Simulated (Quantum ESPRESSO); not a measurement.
# Quadrupole interaction in LiCNO

```
LiCNO
1.0
    1.64399     0.94916     4.76205
   -1.64399     0.94916     4.76205
    0.00000    -1.89832     4.76205
Li C N O
1 1 1 1
Cartesian
  0.00000   0.00000   0.07515
  0.00000   0.00000   7.10684
  0.00000   0.00000   5.91394
  0.00000   0.00000   8.33345
```
The geometry is a computed Materials Project entry, not a measured one. It is LiCNO in R3m; whether this form has been observed was not checked. Stability against distortions was not tested. Forces on the atoms reach 0.46 eV/Å at this level.

Computed: field gradients by the PAW reconstruction of the field gradient on a scalar-relativistic PBE ground state (a modified build of Quantum ESPRESSO, JTH datasets), 25 Ha, k-mesh 8×8×8 through Γ.

```csv
site,site symmetry,Vzz (10²¹ V/m²),η_Q,∣C_Q∣ (MHz)
Li (atom 1),3m,under 0.2,–,under 0.19 (⁷Li)
C (atom 2),3m,-4.49,0.00,–
N (atom 3),3m,-1.16,0.00,0.57 (¹⁴N)
O (atom 4),3m,11.25,0.00,6.96 (¹⁷O)
```

Quadrupole moments taken as inputs (sizes, barn, from the tables of PySCF and pymatgen): ⁷Li 0.0401, ¹⁴N 0.0204, ¹⁷O 0.0256.

Convention: |Vzz| is the largest principal value, η_Q = (Vxx − Vyy)/Vzz, |C_Q| = |eQVzz/h|. Cores are frozen. Against all-electron runs on small test molecules, this scheme's |Vzz| missed by +9 % on C, under 1 % on N, −2 to +6 % on O.
